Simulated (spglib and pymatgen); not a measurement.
# Al$_{2}$ZnTe$_{4}$: a form to analyse

A powder of Al$_{2}$ZnTe$_{4}$ is tetragonal.

Simulated powder pattern, Cu Kα, λ = 1.54184 Å (kinematic, ideal powder, no thermal factors, no anomalous dispersion; the 18 strongest lines at most, above 1 %, up to 2θ = 90°):

```
2θ (°)  I/Imax (%)
------  ----------
25.69          100
29.62           18
30.02          8.5
34.07          2.9
42.38           19
42.68           36
50.22           30
50.74           14
52.80          6.5
61.48          5.9
62.40          2.7
67.76          5.8
68.19           11
77.73           11
78.35          5.4
83.27          6.4
83.67          3.1
84.49          2.9
```

### Question
What lattice and cell parameters give these lines?

### Answer
Centring I, a = b = 6.033 Å, c = 11.905 Å, α = β = γ = 90.00°. Lines: 25.69° (112), 29.62° (200), 30.02° (004), 34.07° (121)+(211), 42.38° (220), 42.68° (204), 50.22° (132)+(312), 50.74° (116), 52.80° (224), 61.48° (400), 62.40° (008), 67.76° (332), 68.19° (316)+(136), 77.73° (424)+(244), 78.35° (228), 83.27° (512)+(152), 83.67° (336), 84.49° (1 1 10). The structure behind the pattern has space group I-4 (No. 82); the lines alone need not fix it.

Coordinates from mp-7908 of the Materials Project (computed, not measured). (spglib and pymatgen; tolerance 0.01 Å.)
